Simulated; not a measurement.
**A decomposition energy, worked out: Sn3SbSe**

The calculation used DFT PBE, scalar-relativistic, plane waves, PAW. All cells share a 420 eV cutoff and Γ-centred k meshes spaced at most about 0.3 Å⁻¹ (about 0.25 or finer for metals, 2π included). No spin polarisation.

Formation energies are uncorrected and refer to the elements' standard structures at the same level. The references include grey tin.

These are static total energies at zero pressure. Weakly bound directions are ill-defined at this level, which has no dispersion term (SnSe Pnma). Spin–orbit coupling, which can matter for Sb, is left out. The reference form of Se is held partly by dispersion forces, which this level lacks.

A trial structure of Sn3SbSe (reached from: random cell; relaxed: space group P4/mmm (No. 123), a = 6.006 Å, c = 5.493 Å) has a formation energy of 0.390 eV/atom. At its composition the lowest mixture among the elements and 6 reference phases computed alike (others may be missing) consists of these:

```csv
phase,source,ΔE_f (eV/atom)
Sn (solid),element,0.000
Sb (solid),element,-0.002
SnSe (Pnma),Materials Project,-0.438
```

The lowest database cell of Sb (-0.002) lies slightly below the reference, hence the non-zero entry.

Q: Write the balanced decomposition and find its energy per atom, per formula unit and per mole of formula units.

A: Balancing Sn, Sb and Se gives Sn3SbSe → 2 Sn + Sb + SnSe. The left side holds 5 atoms, and the products take 2/5 (Sn), 1/5 (Sb) and 2/5 (SnSe) of them. The mixture therefore lies at 2/5 × (0.000) + 1/5 × (-0.002) + 2/5 × (-0.438) = -0.176 eV/atom. The reaction energy is -0.176 − (0.390) = -0.566 eV/atom. Times 5 atoms that is -2.830 eV per Sn3SbSe, and times 96.485 it is -273 kJ per mole of Sn3SbSe. Decomposition is downhill, so the trial structure is unstable against this mixture.
